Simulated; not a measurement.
TlAlS2, ordered on the rocksalt lattice (I4_1/amd) with 8 atoms a cell (no longer in that coordination) at its r2SCAN geometry, run at 3 levels of theory. No spin polarisation and no zero-point or thermal motion; the cell was built from a prototype and may be hypothetical.

The r2SCAN input:
```yaml
crystal:
  lattice:
    - [-2.9636619066, 2.9636619066, 5.3292845954]
    - [2.9636619066, -2.9636619066, 5.3292845954]
    - [2.9636619066, 2.9636619066, -5.3292845954]
  atoms:
    - { symbol: Tl, position: [0.75, 0.25, 0.5] }
    - { symbol: S, position: [0.4558722074, -0.0441277926, 0.5] }
    - { symbol: Tl, position: [0.0, 0.0, 0.0] }
    - { symbol: S, position: [0.7058722074, 0.7058722074, 0.0] }
    - { symbol: Al, position: [0.25, 0.75, 0.5] }
    - { symbol: S, position: [0.0441277926, 0.5441277926, 0.5] }
    - { symbol: Al, position: [0.5, 0.5, 0.0] }
    - { symbol: S, position: [0.2941277926, 0.2941277926, 0.0] }
kpoints:
  mp_grid: { grid: [6, 6, 6] }
  band_path:
    path:
      - [0.0, 0.0, 0.0]
      - [0.0, 0.0, 0.5]
      - [0.25, 0.25, 0.25]
      - [0.0, 0.5, 0.0]
      - [0.5, 0.5, -0.5]
      - [0.3273142413, 0.6726857587, -0.3273142413]
      - [-0.3273142413, 0.3273142413, 0.3273142413]
      - [-0.1546284826, 0.1546284826, 0.5]
      - [0.5, 0.5, -0.1546284826]
      - [0.231771, 0.255208, 0.255208]
      - [0.283854, 0.286458, -0.286458]
      - [0.1, 0.4, 0.1]
    npoints: 1
hamiltonian:
  xc: r2scan
scf:
  occupations: { method: fixed }
  n_extra_bands: 6
output:
  forces: true
  stress: true
  eigenvalues: true
```

Main results, then, where recorded, the levels near the gap in eV from the Fermi energy (columns number the bands from 0), one row a point of the path (Γ, X, P, N, M, S, S₀, R, G, (0.232, 0.255, 0.255), (0.284, 0.286, -0.286), P–N (0.60)):
```
Crystal: 8 atoms, lattice volume = 187.235 Å³
Symmetry: 16 space group operations
Space group: I41/amd (ITA 141)
```
```
Basis set: ecut = 500 eV, 4755 PW (Γ)
k-points: 30 of 216
SCF 1 converged in 7 iterations: F = -27626.118247 eV  dr2 = 3.26e-9
Free energy (F): -27626.118247 eV
Fermi energy:    6.549514 eV
--- Forces (eV/Å), atoms counted from 1 ---
  atom   1  Tl      0.00000      0.00000      0.00000
  atom   2  S       0.00000      0.00000      0.00015
  atom   3  Tl      0.00000      0.00000      0.00000
  atom   4  S       0.00000      0.00000      0.00015
  atom   5  Al      0.00000      0.00000      0.00000
  atom   6  S       0.00000      0.00000    -0.00015
  atom   7  Al      0.00000      0.00000      0.00000
  atom   8  S       0.00000      0.00000    -0.00015
--- Stress (GPa, compression-positive) ---
       -0.001320       0.000000       0.000000
        0.000000      -0.001320       0.000000
        0.000000       0.000000      -0.005313
  P = ⅓ Tr σ = -0.0027 GPa (-0.027 kbar)
```
```tsv
band_25	band_26	band_27	band_28	band_29	band_30
-2.671	-1.212	-1.212	2.008	2.921	3.257
-1.877	-0.064	-0.064	2.229	2.229	3.056
-1.824	0.027	0.027	2.017	2.017	2.844
-1.620	-1.056	-0.411	1.457	2.038	3.192
-2.671	-1.828	-1.828	2.254	2.254	4.105
-1.673	-1.486	-0.847	2.223	2.715	2.792
-1.673	-1.486	-0.847	2.223	2.715	2.792
-1.801	-0.575	-0.575	2.297	2.297	2.987
-1.801	-0.575	-0.575	2.297	2.297	2.987
-1.816	0.017	0.028	1.985	2.050	2.797
-2.259	-1.563	-1.563	1.220	1.712	3.878
-1.620	-0.786	-0.330	1.524	1.884	2.889
```

The r2SCAN gap is indirect, 1.19 eV (k = (0.232, 0.255, 0.255) to k = (0.284, 0.286, -0.286)), below the direct gap of 1.85 eV at P–N (0.60 of the way from P).

HSE06. Against the first input these blocks differ (the band path and keys that only write files left aside):
```yaml
kpoints:
  mp_grid: { grid: [4, 4, 4] }
hamiltonian:
  xc: hse06
```

```
Basis set: ecut = 420 eV, 3637 PW (Γ)
k-points: 13 of 64
SCF 1 stopped early in 4 iterations: F = -27575.474222 eV  dr2 = 3.13e-5
Exchange kernel: α = 0.2500, screened, ω = 0.2079 Å⁻¹, Wigner–Seitz truncation, v(0) = 1046.7824 eV·Å³, q-mesh 4×4×4
SCF 2 stopped early in 6 iterations: F = -27585.414291 eV  dr2 = 5.05e-6
hybrid outer 1: dexx = +1.983e-2 eV, tail = 2.01e-5 eV
SCF 3 converged in 4 iterations: F = -27585.413987 eV  dr2 = 2.18e-9
hybrid outer 2: dexx = +5.242e-7 eV, tail = 7.16e-9 eV, Δε = 1.32e-3 eV, ΔF = 1.65e-3 eV/Å
Free energy (F): -27585.413987 eV
Fermi energy:    6.389881 eV
--- Forces (eV/Å), atoms counted from 1 ---
  atom   1  Tl      0.00000      0.00000      0.00000
  atom   2  S       0.00000      0.00000    -0.06923
  atom   3  Tl      0.00000      0.00000      0.00000
  atom   4  S       0.00000      0.00000    -0.06923
  atom   5  Al      0.00000      0.00000      0.00000
  atom   6  S       0.00000      0.00000      0.06923
  atom   7  Al      0.00000      0.00000      0.00000
  atom   8  S       0.00000      0.00000      0.06923
--- Stress (GPa, compression-positive) ---
        0.137699       0.000000       0.000000
        0.000000       0.137699       0.000000
        0.000000       0.000000      -0.243722
  P = ⅓ Tr σ = 0.0106 GPa (0.106 kbar)
```
```tsv
band_25	band_26	band_27	band_28	band_29	band_30
-2.896	-1.407	-1.407	2.253	3.280	3.574
-2.153	-0.101	-0.101	2.440	2.440	3.394
-2.095	0.000	0.000	2.260	2.260	3.066
-1.835	-1.179	-0.513	1.693	2.272	3.462
-3.003	-2.055	-2.055	2.546	2.546	4.418
-1.895	-1.665	-0.989	2.504	2.984	3.043
-1.895	-1.665	-0.989	2.504	2.984	3.043
-2.028	-0.661	-0.661	2.522	2.522	3.304
-2.028	-0.661	-0.661	2.522	2.522	3.304
-2.086	-0.009	0.001	2.229	2.289	3.055
-2.419	-1.775	-1.775	1.458	1.917	4.209
-1.839	-0.880	-0.411	1.762	2.097	3.167
```

With HSE06 the valence top lies at k = (0.232, 0.255, 0.255) and the conduction bottom at k = (0.284, 0.286, -0.286), 1.46 eV higher; the smallest vertical gap, at P–N (0.60 of the way from P), is 2.17 eV. The mean stress, 0.0 GPa, is small, and the program warns that its thresholds are loose for a hybrid's stress.

Problem. Another run on the same cell gave
```
Basis set: ecut = 420 eV, 3637 PW (Γ)
k-points: 13 of 64
SCF 1 stopped early in 4 iterations: F = -27575.475471 eV  dr2 = 3.14e-5
SCF 2 stopped early in 6 iterations: F = -27580.555743 eV  dr2 = 8.57e-6
hybrid outer 1: dexx = +3.275e-2 eV, tail = 3.54e-5 eV
SCF 3 converged in 7 iterations: F = -27580.555478 eV  dr2 = 7.58e-10
hybrid outer 2: dexx = +2.885e-6 eV, tail = 5.00e-9 eV, Δε = 1.56e-3 eV, ΔF = 4.17e-3 eV/Å
Free energy (F): -27580.555479 eV
Fermi energy:    6.067752 eV
--- Forces (eV/Å), atoms counted from 1 ---
  atom   1  Tl      0.00000      0.00000      0.00000
  atom   2  S       0.00000      0.00000    -0.09520
  atom   3  Tl      0.00000      0.00000      0.00000
  atom   4  S       0.00000      0.00000    -0.09520
  atom   5  Al      0.00000      0.00000      0.00000
  atom   6  S       0.00000      0.00000      0.09520
  atom   7  Al      0.00000      0.00000      0.00000
  atom   8  S       0.00000      0.00000      0.09520
--- Stress (GPa, compression-positive) ---
        0.189114       0.000000       0.000000
        0.000000       0.189114       0.000000
        0.000000       0.000000      -0.392775
  P = ⅓ Tr σ = -0.0048 GPa (-0.048 kbar)
```
```tsv
band_25	band_26	band_27	band_28	band_29	band_30
-2.944	-1.447	-1.447	2.906	3.986	4.246
-2.199	-0.105	-0.105	3.083	3.083	4.075
-2.142	0.000	0.000	2.915	2.915	3.715
-1.884	-1.205	-0.529	2.343	2.930	4.132
-3.072	-2.110	-2.110	3.225	3.225	5.096
-1.946	-1.694	-1.018	3.177	3.648	3.688
-1.946	-1.694	-1.018	3.177	3.648	3.688
-2.071	-0.674	-0.674	3.164	3.164	3.987
-2.071	-0.674	-0.674	3.164	3.164	3.987
-2.132	-0.009	0.000	2.885	2.944	3.706
-2.459	-1.821	-1.821	2.112	2.567	4.892
-1.885	-0.903	-0.422	2.411	2.745	3.832
```
Which level of theory and mesh gave it?

Solution. It is PBE0, judged by the exchange loop and the size of the gap (a near hybrid could fit too), on 4×4×4; the blocks that differ from the first input, but for the band path:
```yaml
kpoints:
  mp_grid: { grid: [4, 4, 4] }
hamiltonian:
  xc: pbe0
```
PBE0 gives an indirect gap of 2.11 eV, from k = (0.232, 0.255, 0.255) to k = (0.284, 0.286, -0.286); the least direct gap is 2.83 eV at P–N (0.60 of the way from P). The mean stress, 0.0 GPa, is small, and the program warns that its thresholds are loose for a hybrid's stress.

Small level splittings and stresses of the hybrids carry the error of their coarser meshes.

Totals of different functionals can't be compared.

Spin-orbit coupling is left out; in compounds of Pb, Bi, Tl or Hg it can lower a gap by up to about 1 eV, split its edges or invert the bands.

Wall-clock times with 8 atoms in the input: PBE band structure, 7.6 s on 2 threads; r2SCAN single point, 10 s on 2 threads; PBE relaxation, 31 s on 2 threads; r2SCAN relaxation, 42 s on 2 threads; HSE06 single point, 78 s on one NVIDIA H100 GPU, with 2 threads; PBE0 single point, 2.1 min on one NVIDIA H100 GPU, with 2 threads. They ran on 2 threads of AMD EPYC 7R13 (Zen 3), plus one NVIDIA H100 GPU for 2 of the runs. The times give a sense of scale, and aren't a controlled comparison. The hosts were shared, and the program was a development build.
